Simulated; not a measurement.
Cd2TeS in space group P3m1 (No. 156; Cd on 1c, Cd on 1a, Te on 1a, S on 1c), plane-wave PAW PBE, all energies at zero smearing, with the estimated change up to a 700 eV cutoff added, with one set of potentials and settings (totals compare only within such a set). Cell of 4 atoms (2 Cd, 1 Te, 1 S): -24392.972 eV.

```csv
element,reference phase,E (eV/atom)
Cd,"P6_3/mmc, 2 atoms in the cell",-8254.4547
Te,"P3_221, 3 atoms in the cell",-6979.9590
S,"Fddd, 32 atoms in the cell",-902.0599
```

Formation energy per atom, worked out: (-24392.972 − 2×(-8254.4547) − 1×(-6979.9590) − 1×(-902.0599))/4 = -0.511 eV/atom (-49 kJ per mol of atoms), at 0 K, without zero-point energy or fitted corrections.

The workflow started from a Materials Project entry (that database holds measured and hypothetical structures alike); the Crystallography Open Database copy checked does not list it. Its standing as an ambient phase is unchecked. The cell was relaxed with PBE under the symmetry of its start; its stability against distortions is not shown here. The references are the lowest solids computed at this level, not always the standard phases. Spin–orbit coupling is left out wherever it is not named.

Potentials: the later of the program's two PAW sets.
